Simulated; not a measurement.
Problem. Write an input for a single-point calculation of Ac2S with PBEsol (scalar-relativistic), a cutoff of 600 eV (density cutoff 5 times that), a Γ-centred 8×8×8 mesh and Gaussian smearing of 0.05 eV, without spin polarisation. Forces, stress and eigenvalues are wanted. The structure:
```
CELL_PARAMETERS angstrom
0.0000000000 3.6277437692 3.6277437692
3.6277437692 0.0000000000 3.6277437692
3.6277437692 3.6277437692 0.0000000000
ATOMIC_POSITIONS crystal
Ac 0.2500000000 0.2500000000 0.2500000000
Ac 0.7500000000 0.7500000000 0.7500000000
S 0.0000000000 0.0000000000 0.0000000000
```

Solution. 
```yaml
crystal:
  lattice:
    - [0.0, 3.6277437692, 3.6277437692]
    - [3.6277437692, 0.0, 3.6277437692]
    - [3.6277437692, 3.6277437692, 0.0]
  atoms:
    - { symbol: Ac, position: [0.25, 0.25, 0.25] }
    - { symbol: Ac, position: [0.75, 0.75, 0.75] }
    - { symbol: S, position: [0.0, 0.0, 0.0] }
basis:
  ecutwfc: 600
  ecutrho_ratio: 5
kpoints:
  mp_grid: { grid: [8, 8, 8] }
hamiltonian:
  xc: pbesol
scf:
  occupations: { method: gaussian, width: 0.05 }
output:
  forces: true
  stress: true
  eigenvalues: true
```

Run as written, it has 48 valence electrons, 3143 plane waves at Γ, 48 symmetry operations and 29 irreducible k-points; it took 8 SCF iterations in all. 

The structure was built from a prototype; whether the compound forms in it isn't claimed.

Timing: the PBEsol single point behind this (3 atoms in its input) took 5.5 s on 4 threads (processor not recorded). The program was a development build.
